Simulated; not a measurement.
C:
```cif
data_C12
_chemical_formula_sum 'C12'
_space_group_name_H-M_alt 'R-3m :H'
_space_group_IT_number 166
_space_group_name_Hall '-R 3 2"'
_cell_length_a 2.46476
_cell_length_b 2.46476
_cell_length_c 20.87943
_cell_angle_alpha 90.000
_cell_angle_beta 90.000
_cell_angle_gamma 120.000
loop_
_atom_site_label
_atom_site_type_symbol
_atom_site_symmetry_multiplicity
_atom_site_Wyckoff_symbol
_atom_site_fract_x
_atom_site_fract_y
_atom_site_fract_z
_atom_site_occupancy
C1 C 6 c 0.00000 0.00000 0.08096 1
C2 C 6 c 0.00000 0.00000 0.25236 1
```
(The calculation used a cell of 4 atoms; values per cell refer to that cell.)

Relaxed at zero pressure with PBE+D3(BJ) (plane waves, PAW).

The volume is lowered by 6 % and shape and atoms relax at that volume. What pressure results, and how do the axes share the change?

2.5 GPa; a -0.2 %, b -0.2 %, c -5.6 %; the energy rises by 4 meV/atom.

Give the new structure.


Space group R-3m, hexagonal axes (No. 166); a = b = 2.460 Å, c = 19.706 Å, α = β = 90.00°, γ = 120.00°

| atom | site | symmetry | x | y | z |
|---|---|---|---|---|---|
| C | 6c | 3m | 0.0000 | 0.0000 | 0.0810 |
| C | 6c | 3m | 0.0000 | 0.0000 | 0.2523 |

The phase is kept; no other phase was compared at this pressure.

The workflow started from a Materials Project entry (that database holds measured and hypothetical structures alike); the Crystallography Open Database files this formula in space group No. 166, but the cells were not matched. It is not the phase usual at ambient conditions (space group No. 194, 227). Symmetry was held in the PBE+D3(BJ) relaxation; its stability against distortions is not shown here.

Potentials: the later of the program's two PAW sets.
